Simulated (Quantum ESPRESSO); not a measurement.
Band energies of MoTe₂ monolayer

```
MoTe2
1.0
    3.49193     0.00000     0.00000
   -1.74596     3.02410     0.00000
    0.00000     0.00000    16.60000
Mo Te
1 2
Direct
  0.00000   0.00000   0.00000
  0.66667   0.33333   0.10855
  0.66667   0.33333   0.89145
```

PBE (stringent potentials; Quantum ESPRESSO, PseudoDojo norm-conserving, 107 Ry, no spin-orbit coupling); path ΓMKΓ; energies in eV from the valence-band maximum.

```csv
k (1/Å),point,band 27,band 28,band 29,band 30,band 31,band 32,band 33,band 34
0.00,Γ,-1.64,-1.64,-0.84,-0.84,-0.56,3.26,3.26,3.56
0.12,,-1.74,-1.60,-0.90,-0.80,-0.56,3.06,3.26,3.30
0.23,,-2.02,-1.49,-1.06,-0.75,-0.57,2.63,2.65,3.19
0.46,,-2.80,-1.55,-1.09,-1.06,-0.76,1.65,2.26,2.46
0.58,,-3.27,-1.80,-1.32,-0.93,-0.84,1.49,2.12,2.45
0.81,,-3.46,-2.17,-1.64,-0.98,-0.39,1.62,1.66,3.07
0.92,,-3.41,-2.27,-1.70,-0.85,-0.26,1.56,1.76,3.31
1.04,M,-3.39,-2.31,-1.71,-0.79,-0.21,1.52,1.83,3.39
1.28,,-3.33,-2.62,-1.74,-1.68,-0.20,1.53,2.01,2.75
1.40,,-3.32,-2.85,-2.49,-1.70,-0.15,1.42,2.23,2.26
1.64,K,-3.92,-3.05,-2.95,-1.79,0.00,1.20,1.86,2.67
1.73,,-3.71,-3.03,-2.95,-1.76,-0.05,1.25,1.90,2.56
1.92,,-3.13,-2.97,-2.80,-1.50,-0.29,1.48,1.98,2.07
2.01,,-3.20,-2.91,-2.41,-1.30,-0.37,1.42,1.83,2.13
2.10,,-3.34,-2.82,-2.01,-1.09,-0.43,1.28,1.83,2.13
2.28,,-2.91,-2.38,-1.38,-0.76,-0.62,1.41,2.01,2.04
2.38,,-2.65,-1.98,-1.26,-0.68,-0.67,1.66,2.05,2.26
2.56,,-2.17,-1.44,-1.24,-0.68,-0.59,2.43,2.45,2.98
2.65,,-1.89,-1.55,-1.01,-0.74,-0.57,2.80,2.92,3.29
2.84,Γ,-1.64,-1.64,-0.84,-0.84,-0.56,3.26,3.26,3.56
```

The PBE gap is direct, 1.20 eV at K. The valence-band maximum lies 4.78 eV below the vacuum level.

Spin-orbit coupling is left out, which matters for elements this heavy: edges can move by tenths of an eV.

Geometry relaxed with PBEsol.
